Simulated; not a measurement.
InAs:
```
CELL_PARAMETERS angstrom
      0.00000     3.05395     3.05395
      3.05395     0.00000     3.05395
      3.05395     3.05395     0.00000
ATOMIC_POSITIONS crystal
  As 0.75000 0.75000 0.75000
  In 0.00000 0.00000 0.00000
```

Relaxed with HSE06. Special points in fractions of this cell's reciprocal vectors: Γ (0.000, 0.000, 0.000); X (0.500, 0.000, 0.500); U (0.625, 0.250, 0.625); K (0.375, 0.375, 0.750); L (0.500, 0.500, 0.500); W (0.500, 0.250, 0.750).

Task: List the band energies nearest the valence-band maximum at these points for HSE06 (plane waves, PAW).

Result: In eV from the valence-band maximum; about four levels below and three above (degenerate sets whole), none deeper than 8.9 eV; points with the same levels are listed once.

| k | below | above |
|---|---|---|
| Γ | 0.00 0.00 0.00 | 0.36 4.64 4.64 4.64 |
| X | -6.19 -2.43 -2.43 | 2.16 2.70 10.10 |
| U | -6.04 -3.41 -2.03 | 2.75 5.02 8.17 |
| L | -6.10 -1.03 -1.03 | 1.57 5.43 5.43 |
| W | -6.03 -3.09 -2.96 | 4.97 5.00 5.79 |

Space group F-43m (zinc blende). Symmetry was held in the HSE06 relaxation. The hybrid was solved on a coarse mesh, the path and, where they were found, the r²SCAN edge points; its band edges are the extreme levels among these. Spin–orbit coupling is left out wherever it is not named.

Potentials: the later of the program's two PAW sets.
